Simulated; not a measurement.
Problem. Mo2N (anti-anatase, I4_1/amd) is relaxed with the unnamed program at the PBE level (PAW). What lattice parameters of the conventional cell result?

Solution. a = 4.254 Å, c = 8.025 Å.

Problem. Give the free coordinates with the occupied sites.

Solution. In one choice of origin and axes:

| atom | site | symmetry | x | y | z |
|---|---|---|---|---|---|
| Mo | 8e | 2mm. | 0.0000 | 0.0000 | 0.2391 |
| N | 4b | -4m2 | 0.0000 | 0.0000 | 0.5000 |

Problem. Is it a metal or does it have a gap at this level?

Solution. No gap at this level.

The first step of the workflow began from a Materials Project structure, measured or hypothetical; the Crystallography Open Database files this formula in space group No. 141, but the cells were not matched. Its standing as an ambient phase is unchecked. Symmetry was held in the PBE relaxation; its stability against distortions is not shown here. The run is not spin-polarised. Spin–orbit coupling is left out wherever it is not named.

Potentials: the later of the program's two PAW sets.
